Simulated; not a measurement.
TeW, first-principles data

TeW:
```
CELL_PARAMETERS angstrom
      3.33902     0.00000     0.00000
      0.00000     3.33902     0.00000
      0.00000     0.00000     3.33902
ATOMIC_POSITIONS crystal
  W  0.00000 0.00000 0.00000
  Te 0.50000 0.50000 0.50000
```

Space group Pm-3m (No. 221), CsCl type; conventional cell a = b = c = 3.3390 Å, α = β = γ = 90.00°.

Method: PBE (plane waves, PAW). Geometry: relaxed at this level of theory. Other levels are named where they apply.

**Cell and energy**

* **Volume per atom**: 18.61 Å³
* **Density**: 13.89 g/cm³
* **Formation energy from the elements (no fitted shifts)**: 0.79 eV/atom

**Electronic structure**

Electronic character: metallic (no gap)
Density of states at the Fermi level: 0.73 states/eV per atom (mean over ±0.08 eV)
Gap with spin–orbit coupling: none (metallic)

**Mechanics**

- Bulk modulus (Birch–Murnaghan fit): 174 GPa
- Pressure derivative B′: 4.6

The cell is a constructed one: a structure type filled with these elements; neither database checked (COD, Materials Project) lists it. Its standing as an ambient phase is unchecked. Symmetry was held in the PBE relaxation; whether a distortion lowers the energy is not shown. The run is not spin-polarised. The references are the lowest solids computed at this level, not always the standard phases. Scalar-relativistic: spin–orbit coupling is off unless named, which matters more the heavier the elements.

Potentials: the earlier of the program's two PAW sets.
